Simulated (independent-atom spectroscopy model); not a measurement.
Simulated ion backscattering from a thin film (Rutherford cross sections with L'Ecuyer screening, mean atomic weights, no energy loss or resonances); ideal resolution, and atoms about as light as the ion give no peak. Conditions: 2 MeV ⁴He ions, scattering angle 120°.

Q: Every element of the compound shows at least one peak. Which elements are present, and in what ratio?

| energy (keV) | relative intensity |
| --- | --- |
| 927 | 15.6 |
| 1052 | 6.7 |
| 1612 | 58.4 |
| 1718 | 100.0 |

In this model the signal per atom, relative to the largest, is 0.0518 for the peak at 927, 0.0671 for the peak at 1052, 0.584 for the peak at 1612, 1.00 for the peak at 1718.

A: FeSeO₃F. Assignments: 927 O, 1052 F, 1612 Fe, 1718 Se. Intensity over signal per atom gives O 15.6/0.0518 ≈ 300, F 6.7/0.0671 ≈ 100, Fe 58.4/0.584 ≈ 100, Se 100.0/1.00 ≈ 100, in the ratio 3 : 1 : 1 : 1.
